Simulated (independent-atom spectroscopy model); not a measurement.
## Angle-resolved photoemission from 0.45 nm MoS₂ on Si

Simulated: angle-resolved photoelectron peak ratio of a uniform film on a substrate, with effective attenuation lengths from TPP-2M inelastic mean free paths (nominal band gaps) corrected for elastic scattering by the single-scattering albedo, Dirac-Hartree-Slater cross sections, magic-angle geometry in the dipole approximation. Angles are from the surface normal. Film MoS₂ (4.89 g/cm³) on Si (2.33 g/cm³), photon energy 1253.6 eV, peaks Mo 3d5/2 (film) and Si 2s (substrate).

Attenuation lengths: 1.70 nm for the film peak in the film, 1.81 nm for the substrate peak in the film and 2.33 nm in the substrate.

The ratio is R = R∞·[1 − exp(−d/(L_f cos θ))]/exp(−d/(L_s cos θ)), with L_f and L_s the first two lengths and R∞ = 1.770 the ratio of the bulk signals, which holds the third.

```
emission angle (°)  film/substrate ratio
                 0                 0.529
                10                 0.539
                20                 0.568
                30                 0.623
                40                 0.718
                45                 0.788
                50                 0.882
                55                  1.01
```
